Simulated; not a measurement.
SnO$_{2}$:
```
SnO2
1.0
    4.76850     0.00000     0.00000
    0.00000     4.76850     0.00000
    0.00000     0.00000     3.21143
Sn O
2 4
Cartesian
  2.38425   2.38425   1.60572
  0.00000   0.00000   0.00000
  0.92370   3.84480   1.60572
  3.84480   0.92370   1.60572
  3.30795   3.30795   0.00000
  1.46055   1.46055   0.00000
```

Relaxed with PBEsol.

Decompose the optical modes at the zone centre into irreducible representations, and say which are infrared and Raman allowed.

Point group 4/mmm: Γ_opt = A1g + A2g + A2u + B1g + 2B1u + B2g + Eg + 3Eu. Infrared: A2u, Eu. Raman: A1g, B1g, B2g, Eg.

Assign frequencies (DFPT, plane-wave PAW PBEsol; without the LO–TO term).

B1g 104, B1u 143, Eu 220, Eu 271, A2g 342, A2u 448, Eg 454, B1u 545, Eu 575, A1g 607, B2g 732 cm⁻¹.

Subscripts of B labels follow the axes of the standard setting.

Space group P4_2/mnm (rutile). The PBEsol relaxation kept the symmetry of its start; phonons on a q-mesh show no instability. Spin–orbit coupling is left out wherever it is not named.

Potentials: the earlier of the program's two PAW sets. The files were generated under PBE; for other functionals the program regenerates the frozen cores, and for LDA and PBEsol the local potential too.
